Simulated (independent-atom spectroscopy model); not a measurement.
## X-ray reflectivity of Rh / La₂O₃ / NbN / GaN / Si

Calculated: specular X-ray reflectivity by Parratt recursion with Névot-Croce roughness and Henke factors; no beam divergence or background; θ is the grazing angle of incidence, not 2θ. Photon energy 8047.8 eV; layers from the top.

```csv
layer,density (g/cm³),thickness (nm),roughness of its top (nm)
Rh,12.25,15.2,0.92
La₂O₃,6.03,3.52,0.64
NbN,8.18,8.96,0.99
GaN,5.58,41.1,0.67
Si,2.33,substrate,0.35
```

(θ (°), log₁₀ R): (0.060, -0.01), (0.070, -0.01), (0.080, -0.01), (0.090, -0.01), (0.100, -0.02), (0.110, -0.02), (0.120, -0.02), (0.130, -0.02), (0.140, -0.02), (0.150, -0.03), (0.160, -0.03), (0.170, -0.03), (0.180, -0.03), (0.190, -0.03), (0.200, -0.04), (0.210, -0.04), (0.220, -0.04), (0.230, -0.04), (0.240, -0.04), (0.250, -0.05), (0.260, -0.05), (0.270, -0.05), (0.280, -0.06), (0.290, -0.06), (0.300, -0.06), (0.310, -0.07), (0.320, -0.07), (0.330, -0.07), (0.340, -0.08), (0.350, -0.08), (0.360, -0.09), (0.370, -0.10), (0.380, -0.10), (0.390, -0.11), (0.400, -0.12), (0.410, -0.14), (0.420, -0.15), (0.430, -0.17), (0.440, -0.20), (0.450, -0.22), (0.460, -0.24), (0.470, -0.27), (0.480, -0.32), (0.490, -0.39), (0.500, -0.47), (0.510, -0.58), (0.520, -0.73), (0.530, -0.99), (0.540, -1.36), (0.550, -1.60)

The reflectivity stays below one half from 0.48° on. Away from its ends the grid shows no minima deeper than 0.02 in log₁₀ R, and log₁₀ R is -1.6 at 0.55°.
